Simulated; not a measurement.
According to r²SCAN (plane waves, PAW), MgGa2O4 in the spinel structure (Fd-3m) relaxes to a = 8.340 Å. Ga has 6 nearest neighbours from 2.00 Å (octahedral); Mg has 4 nearest neighbours from 1.97 Å (tetrahedral). Its formation energy from the elements is -2.35 eV/atom, with no fitted shifts.

It is gapped at this level: 4.10 eV (direct). The valence maximum lies at Γ and the conduction minimum at Γ. The screened hybrid HSE06 puts the gap at 5.14 eV. Gap from r²SCAN with spin–orbit coupling: 4.10 eV. Electrons at the band edge weigh 0.30 mₑ (isotropic).

The bulk modulus is 186 GPa. The relaxed-ion elastic constants in GPa are C11 = 253, C12 = 152, C44 = 122. The elastic constants imply a Debye temperature near 617 K. Perturbation theory gives ε∞ = 3.43. Letting the ions move raises it to ε0 = 9.60. Born charges are Ga +2.98, Mg +2.12, O -2.02 e. Without the LO–TO term the highest mode at Γ lies at 703 cm^-1. Bader charges are Ga +1.99, Mg +1.75, O -1.43 e.

Symmetry was held in the r²SCAN relaxation; of distortions, only those at the zone centre were tested. The references are the lowest solids computed at this level, not always the standard phases (solids in place of the gases). Spin–orbit coupling is left out wherever it is not named.

Potentials: the later of the program's two PAW sets.
